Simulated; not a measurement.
## Property card for SiGe

SiGe:
```yaml
crystal:
  lattice:
    - [3.90074, 0.00000, 0.00000]
    - [-1.95037, 3.37814, 0.00000]
    - [0.00000, 0.00000, 6.44222]
  atoms:
    - { symbol: Si, position: [0.66667, 0.33333, 0.87456] }
    - { symbol: Si, position: [0.33333, 0.66667, 0.37456] }
    - { symbol: Ge, position: [0.66667, 0.33333, 0.50044] }
    - { symbol: Ge, position: [0.33333, 0.66667, 0.00044] }
```

Space group P6_3mc (No. 186), wurtzite; conventional cell a = b = 3.901 Å, c = 6.442 Å, α = β = 90.00°, γ = 120.00°.

Method: PBEsol (plane waves, PAW). Geometry: relaxed at this level of theory. Other levels are named where they apply.

**Cell and energy**

- Volume per atom = 21.22 Å³
- Density = 3.94 g/cm³
- Formation energy from the elements (no fitted shifts) = 0.029 eV/atom

**Electronic structure**

- Band gap: 0.35 eV (indirect)
- Valence-band maximum: at Γ
- Conduction-band minimum: at M (3 equivalent valleys)
- Smallest direct gap on the standard path: 0.40 eV
- Electron effective mass: 0.11, 1.2, 1.2 mₑ (principal values)
- Electron effective mass with spin–orbit coupling: 0.11, 1.2, 1.2 mₑ (principal values)
- Hole effective mass, band 1 of 2 at the edge: 0.53 along x, 0.51 along z (mₑ)
- Hole effective mass, band 2 of 2 at the edge: 0.072 along x, 0.51 along z (mₑ)
- Hole effective mass with spin–orbit coupling: 0.12, 0.12, 0.51 mₑ (principal values)
- HSE06 gap on the PBEsol cell: 0.97 eV
- Gap with spin–orbit coupling: 0.28 eV

**Mechanics**

- Bulk modulus (Birch–Murnaghan fit) = 81.0 GPa
- Pressure derivative B′ = 4.5
- Elastic constants (relaxed ions, GPa) = C11 = 167, C12 = 45.3, C13 = 28.9, C33 = 191, C44 = 44.9
- Mechanical stability = stable (all eigenvalues of C positive)
- Hill bulk and shear moduli = 81.2 and 57.0 GPa
- Young's modulus = 138 GPa
- Poisson's ratio = 0.22
- Debye temperature from the elastic constants = 452 K

**Dielectric response**

- Electronic dielectric constant ε∞ (DFPT): 14.1 (xx = yy), 15.3 (zz)
- Born charges (a third of the trace): Si +0.15, Ge -0.15 e

**Phonons**

- Highest zone-centre frequency (without LO–TO term): 404 cm^-1
- Zone-centre stability: no imaginary mode at Γ

The first step of the workflow began from a Materials Project structure, measured or hypothetical; the Crystallography Open Database copy checked does not list it. Its standing as an ambient phase is unchecked. Symmetry was held in the PBEsol relaxation. The references are the lowest solids computed at this level, not always the standard phases. Spin–orbit coupling is left out wherever it is not named.

Potentials: the earlier of the program's two PAW sets. The files were generated under PBE; for other functionals the program regenerates the frozen cores, and for LDA and PBEsol the local potential too.
